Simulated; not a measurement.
Computed properties of N

N:
```yaml
crystal:
  lattice:
    - [4.08863, 0.00000, 0.00000]
    - [0.00000, 4.08863, 0.00000]
    - [0.00000, 0.00000, 5.33865]
  atoms:
    - { symbol: N, position: [0.90474, 0.90474, 0.00000] }
    - { symbol: N, position: [0.09526, 0.09526, 0.00000] }
    - { symbol: N, position: [0.59526, 0.40474, 0.50000] }
    - { symbol: N, position: [0.40474, 0.59526, 0.50000] }
```

Space group P4_2/mnm (No. 136); conventional cell a = b = 4.0886 Å, c = 5.3387 Å, α = β = γ = 90.00°.

Method: PBE+D3(BJ) (plane waves, PAW). Geometry: relaxed at this level of theory. Other levels are named where they apply.

**Cell and energy**

```json
{
 "volume_per_atom": "22.31 Å³",
 "density": "1.04 g/cm³"
}
```

**Electronic structure**

```json
{
  "band_gap": "6.98 eV (indirect)",
  "valence_band_maximum": "at A",
  "conduction_band_minimum": "at Γ",
  "smallest_direct_gap_on_the_standard_path": "7.17 eV"
}
```

**Mechanics**

```json
{
  "Bulk modulus (Birch–Murnaghan fit)": "2.7 GPa",
  "Pressure derivative B′": "5.8",
  "Elastic constants (relaxed ions, GPa)": "C11 = 3.8, C12 = 2.2, C13 = 2.2, C33 = 4.7, C44 = 0.2, C66 = 1.1",
  "mechanical_stability": "marginal (the smallest eigenvalue of C is near zero)",
  "hill_bulk_and_shear_moduli": "2.8 and 0.5 GPa",
  "Young's modulus": "1.5 GPa",
  "Poisson's ratio": "0.41",
  "debye_temperature_from_the_elastic_constants": "85.6 K"
}
```

The workflow started from a Materials Project entry (that database holds measured and hypothetical structures alike); the Crystallography Open Database copy checked does not list it. It is not the usual solid phase (space group No. 205). Symmetry was held in the PBE+D3(BJ) relaxation; whether a distortion lowers the energy is not shown. The substance is a gas or liquid at ambient conditions.

Potentials: the later of the program's two PAW sets.
